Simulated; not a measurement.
SiO₂:
```yaml
crystal:
  lattice:
    - [2.61284, 0.00000, 0.00000]
    - [-1.30642, 2.26278, 0.00000]
    - [0.00000, 0.00000, 9.87882]
  atoms:
    - { symbol: Si, position: [0.33333, 0.66667, 0.25000] }
    - { symbol: Si, position: [0.66667, 0.33333, 0.75000] }
    - { symbol: O, position: [0.33333, 0.66667, 0.64016] }
    - { symbol: O, position: [0.66667, 0.33333, 0.14016] }
    - { symbol: O, position: [0.66667, 0.33333, 0.35984] }
    - { symbol: O, position: [0.33333, 0.66667, 0.85984] }
```

Relaxed with PBE+D3(BJ). Special points in fractions of this cell's reciprocal vectors: Γ (0.000, 0.000, 0.000); M (0.500, 0.000, 0.000); K (0.333, 0.333, 0.000); A (0.000, 0.000, 0.500); L (0.500, 0.000, 0.500); H (0.333, 0.333, 0.500).

**Question.** List the band energies nearest the valence-band maximum at these points for PBE+D3(BJ) in a plane-wave PAW code.

**Answer.** In eV from the valence-band maximum; about four levels below and three above (degenerate sets whole), none deeper than 8.9 eV; points with the same levels are listed once.

```csv
k,below,above
Γ,-0.71 -0.71 -0.68 -0.68 -0.51,3.13 3.72 8.79
M,-1.86 -1.79 -0.38 -0.04,3.90 4.07 6.46
K,-4.16 -4.16 -4.11 -0.08 -0.08,5.35 5.60 7.80 7.80
A,-0.70 -0.70 -0.70 -0.70,3.45 3.45 9.02 9.02
L,-1.83 -1.83 -0.23 -0.23,4.00 4.00 6.69 6.69
H,-4.13 -4.13 -0.09 -0.09,5.48 5.48 7.81 7.81
```

Space group P6_3/mmc. The cell is a constructed one: a structure type filled with these elements; the Crystallography Open Database files this formula in space group No. 194, but the cells were not matched. It is not the phase usual at ambient conditions (space group No. 92, 152, 154). Symmetry was held in the PBE+D3(BJ) relaxation. At this level the phase is dynamically unstable (imaginary phonons). The volume moved by 33 % from the start of the relaxation.

Potentials: the later of the program's two PAW sets.
